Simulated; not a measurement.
Relaxed CaO (rock salt):

```
CELL_PARAMETERS angstrom
      0.00000     4.70779     4.70779
      2.35390     0.00000     2.35390
      2.35390     2.35390     0.00000
ATOMIC_POSITIONS crystal
  Ca 0.00000 0.00000 0.00000
  Ca 0.50000 0.00000 0.00000
  O  0.25000 0.50000 0.50000
  O  0.75000 0.50000 0.50000
```

The atoms are displaced by Q × the pattern below (from a DFPT mode at L = (0.5, 0.0, 0.0), largest move 1; Q in Å), at fixed cell. It is one choice among 2 degenerate patterns. (q is in reciprocal vectors of the primitive cell; the cell shown is doubled to hold the pattern.)

| atom | x | y | z |
|---|---|---|---|
| O3 | 0.285 | -0.520 | 0.805 |
| O4 | -0.285 | 0.520 | -0.805 |

Atoms not listed stay in place.

Calculation: LDA (plane waves to 420 eV, PAW, scalar-relativistic). k mesh 6×12×12 (Γ-centred), Fermi-Dirac smearing 0.05 eV. Energies are smeared free energies. CaO was relaxed with its symmetry unable to fall. The relaxation of CaO began in Cmce and ended in this group. The zero of ΔE is the undisplaced structure.

```tsv
Q (Å)	−dE/dQ from forces (eV/Å)	ΔE (meV/cell)
-0.100	1.245	62.0
-0.083	1.035	[?]
-0.067	0.826	27.5
-0.050	0.619	15.5
-0.033	0.412	6.9
-0.017	0.206	[?]
0.000	0.000	0.0
0.017	-0.206	[?]
0.033	-0.412	6.9
0.050	-0.619	15.5
0.067	-0.826	27.5
0.083	-1.035	[?]
0.100	-1.245	62.0
```

Problem. Some entries are withheld; supply them.

Solution. 
- -0.083, ΔE (meV/cell): 43.0
- -0.017, ΔE (meV/cell): 1.7
- 0.017, ΔE (meV/cell): 1.7
- 0.083, ΔE (meV/cell): 43.0

(For displaced atoms, the force is minus the slope of the energy, and its curvature is a force constant, which sets phonon frequencies.)
